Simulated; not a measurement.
Nb2O5 (C2/c), relaxed and computed with several functionals (plane waves, PAW).

```json
[
 {"functional": "LDA", "a (Å)": "12.716", "c (Å)": "5.487", "V (Å³/atom)": "11.64", "gap (eV)": "2.64", "ΔH_f (eV/atom)": "-2.77"},
 {"functional": "r²SCAN", "a (Å)": "12.794", "c (Å)": "5.578", "V (Å³/atom)": "12.07", "gap (eV)": "3.05", "ΔH_f (eV/atom)": "-2.86"},
 {"functional": "PBEsol", "a (Å)": "12.787", "c (Å)": "5.552", "V (Å³/atom)": "12.00", "gap (eV)": "2.60", "ΔH_f (eV/atom)": "-2.66"}
]
```

Standing as an ambient phase not checked: Nb2O5, C2/c (Nb on 8f, O on 8f, O on 4e, O on 8f). All cells were relaxed under the symmetry of their starts (and spin orders); stability against distortions was not tested throughout. Rows with no word on spin ran without spin polarisation. Scalar-relativistic: spin–orbit coupling is off unless named, which matters more the heavier the elements.

Potentials: the later of the program's two PAW sets.

The program is a plane-wave DFT code.

Formation energies count from the lowest solids of the elements computed at the same level, not from gases.
